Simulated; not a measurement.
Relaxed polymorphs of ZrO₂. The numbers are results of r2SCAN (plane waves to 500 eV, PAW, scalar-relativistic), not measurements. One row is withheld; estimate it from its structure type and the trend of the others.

```json
[
 {"structure": "P2₁/c, mP12, AFLOW prototype A2B_mP12_14_2e_e (C43, as in ZrO2), non-magnetic", "coordination": "–", "E − E(first row) (eV/atom)": "0.000", "V (Å³/atom)": "11.81", "gap (eV, no SOC)": "4.16"},
 {"structure": "Fm-3m, cF12, fluorite type, non-magnetic", "coordination": "Zr 8 (cubic), O 4 (tetrahedral)", "E − E(first row) (eV/atom)": "0.056", "V (Å³/atom)": "10.99", "gap (eV, no SOC)": "3.89"},
 {"structure": "P-62m, hP9, AFLOW prototype A2B_hP9_189_fg_bc (C22, as in Fe2P), non-magnetic", "coordination": "–", "E − E(first row) (eV/atom)": "___", "V (Å³/atom)": "___", "gap (eV, no SOC)": "___"},
 {"structure": "P4₂/nmc, tP6, non-magnetic", "coordination": "–", "E − E(first row) (eV/atom)": "0.027", "V (Å³/atom)": "11.30", "gap (eV, no SOC)": "4.60"},
 {"structure": "Pbca, oP24, brookite type, non-magnetic", "coordination": "–", "E − E(first row) (eV/atom)": "0.061", "V (Å³/atom)": "13.35", "gap (eV, no SOC)": "4.37"},
 {"structure": "Pca2₁, oP12, non-magnetic", "coordination": "–", "E − E(first row) (eV/atom)": "0.017", "V (Å³/atom)": "11.39", "gap (eV, no SOC)": "4.40"},
 {"structure": "Pnma, oP12, AFLOW prototype A2B_oP12_62_2c_c (C23, as in PbCl2), non-magnetic", "coordination": "–", "E − E(first row) (eV/atom)": "0.089", "V (Å³/atom)": "10.11", "gap (eV, no SOC)": "3.45"},
 {"structure": "Pa-3, cP12, non-magnetic", "coordination": "–", "E − E(first row) (eV/atom)": "0.156", "V (Å³/atom)": "11.70", "gap (eV, no SOC)": "3.83"}
]
```

What belongs in the gaps?


- P-62m, hP9, AFLOW prototype A2B_hP9_189_fg_bc (C22, as in Fe2P), non-magnetic, E − E(first row) (eV/atom): 0.121
- P-62m, hP9, AFLOW prototype A2B_hP9_189_fg_bc (C22, as in Fe2P), non-magnetic, V (Å³/atom): 9.99
- P-62m, hP9, AFLOW prototype A2B_hP9_189_fg_bc (C22, as in Fe2P), non-magnetic, gap (eV, no SOC): 2.29

The withheld cell: P-62m (No. 189), hP9, AFLOW prototype A2B_hP9_189_fg_bc (C22, as in Fe2P); a = b = 5.613 Å, c = 3.295 Å, α = β = 90.00°, γ = 120.00°; O 3g (0.739, 0.739, 0.500); O 3f (0.000, 0.596, 0.000); Zr 1a (0.000, 0.000, 0.000); Zr 2d (0.333, 0.667, 0.500); non-magnetic. Coordination numbers (neighbours up to the widest gap in distance over summed covalent radii, below 1.35; n+m marks a second, longer set; metal–metal contacts left out).

 2 generated cells of layers, chains or molecules, poorly bound without dispersion, are left out. Each run could gain symmetry but not lose that of its start, so entries can be saddle points. From databases, or of a type measured for this composition: P2₁/c, mP12, AFLOW prototype A2B_mP12_14_2e_e (C43, as in ZrO2), non-magnetic; Fm-3m, cF12, fluorite type, non-magnetic; P4₂/nmc, tP6, non-magnetic; the others are generated cells (placed on structure types, drawn at random, substituted or restacked). Of these, Pca2₁ is the known ferroelectric phase and Pnma the known high-pressure cotunnite-type phase; the brookite-type Pbca cell is not the known high-pressure Pbca phase. Each structure is listed in the lowest spin state found for it. Static energies at zero pressure. No spin polarisation in the result. Gaps of cells over 8 atoms come from the SCF mesh and high-symmetry points alone.
